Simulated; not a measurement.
# What DFT gives for LaAl₂BRu₂

```xyz
6
Lattice="4.1533 0.0359 0.0331 0.0359 4.1671 0.0804 0.0445 0.1081 5.6313" Properties=species:S:1:pos:R:3 pbc="T T T"
La    0.4604    4.0519    2.9301
B     3.9594    0.0434    0.2605
Al    2.3566    2.3306    1.4933
Al    2.0354    2.0214    4.1608
Ru    0.0935    2.3030    0.0877
Ru    2.2572    4.0822    5.6711
```

Single point with PBE, no spin polarisation. Cutoff 420 eV, PAW datasets, 4×4×3 (shifted by 0, 0.5, 0 steps) k mesh, cold filling (width 0.1553 eV).

Question: Give the Bader charges.

Answer: Bader charges in e: La +1.20, Al +0.78 to +1.13, B -0.05, Ru -1.69 to -1.36. In the mean La gives up most and Ru takes most.

Question: Is the cell too large or too small?

Answer: The pressure is 17.8 GPa (compression positive), so with the atoms held at these fractions the cell would first expand; the forces are large, so a full relaxation may end otherwise. The principal stresses 8.6, 18.9, 26.1 GPa differ, so its shape would change too.

Question: Which atom feels the largest force, and which way?

Answer: The largest is on Ru6: 6.91 eV/Å, components (-4.10, 5.16, -2.07). It makes 122° with the line to a nearest neighbour, B2 at 1.82 Å.

Question: Is there a gap?

Answer: It is a metal on this mesh, though the bands barely overlap, with about 2.3 states/eV a cell as the mean within 0.25 eV of the Fermi level, mostly Ru d (41 %), La d (25 %) and Al p (19 %).

Origin: a strained cell with displaced atoms, so it need not be a known compound. Caveats: the k mesh is coarse if the cell is a metal; atoms or cell far from equilibrium; wide smearing; f levels without a U or exact exchange are poorly placed.

Timing: the run behind this (6 atoms in its input) took 44 s on 2 threads (processor not recorded). The program was a development build.
